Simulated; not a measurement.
Relaxed ZrRu (CsCl type):

```xyz
4
Lattice="6.4167 0.0000 0.0000 3.2084 3.2084 0.0000 0.0000 0.0000 3.2084" Properties=species:S:1:pos:R:3 pbc="T T T"
Zr     1.6042     1.6042     1.6042
Zr     4.8125     1.6042     1.6042
Ru     0.0000     0.0000     0.0000
Ru     3.2084     0.0000     0.0000
```

The atoms are displaced by Q × the pattern below (from a DFPT mode at M = (0.5, 0.5, 0.0), largest move 1; Q in Å), at fixed cell. It is one choice among 2 degenerate patterns. (q is in reciprocal vectors of the primitive cell; the cell shown is doubled to hold the pattern.)

```
atom       x       y      z
----  ------  ------  -----
Zr1    0.000   1.000  0.000
Zr2    0.000  -1.000  0.000
Ru3   -0.500   0.000  0.000
Ru4    0.500   0.000  0.000
```

All values below come from LDA (plane waves to 420 eV, PAW, scalar-relativistic). k mesh 14×14×14 (Γ-centred), Fermi-Dirac smearing 0.05 eV. With partly filled bands, energies and forces of such displacements shift with the k mesh and the smearing. ZrRu is run without spin polarisation. ZrRu was relaxed with its symmetry unable to fall.

| Q (Å) | −dE/dQ from forces (eV/Å) |
|---|---|
| -0.180 | 8.995 |
| -0.150 | 7.337 |
| -0.120 | 5.759 |
| -0.090 | 4.259 |
| -0.060 | 2.813 |
| -0.030 | 1.399 |
| 0.000 | 0.000 |
| 0.030 | -1.399 |
| 0.060 | -2.813 |
| 0.090 | -4.259 |
| 0.120 | -5.759 |
| 0.150 | -7.337 |
| 0.180 | -8.995 |

### Question
What harmonic wavenumber does the curvature at Q = 0 give?

### Answer
233 cm⁻¹. E″ = 46.55 eV/Å², M = Σ mᵢ|uᵢ|² = 233.0 u, ν̃ = 521.5·√(|E″|/M).

(A displaced cell: forces are minus the slopes of the energy, force constants its curvatures, and phonons follow from these.)
